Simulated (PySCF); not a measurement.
**What different calculations give for the borane–water adduct H3B–OH2, bound through B and O (H5BO, SMILES B.O)**

```csv
quantity,value,level,conditions
dipole moment,4.27 D,"B3LYP/def2-TZVPD, PySCF",[1]
dipole moment,4.29 D,"HF/def2-TZVPD, PySCF",[1]
highest occupied level,-8.05 eV,"B3LYP/def2-TZVPD, PySCF",[1]
highest occupied level,-11.81 eV,"HF/def2-TZVPD, PySCF",[1]
mean static polarisability,28.1 bohr³,"B3LYP/def2-TZVPD, PySCF",[1]
mean static polarisability,25.6 bohr³,"HF/def2-TZVPD, PySCF",[1]
orbital gap,6.83 eV,"B3LYP/def2-TZVPD, PySCF",[1]
orbital gap,12.76 eV,"HF/def2-TZVPD, PySCF",[1]
```

[1] gas phase, geometry B3LYP-D3(BJ)/def2-TZVP.

Read each number with its level of theory.
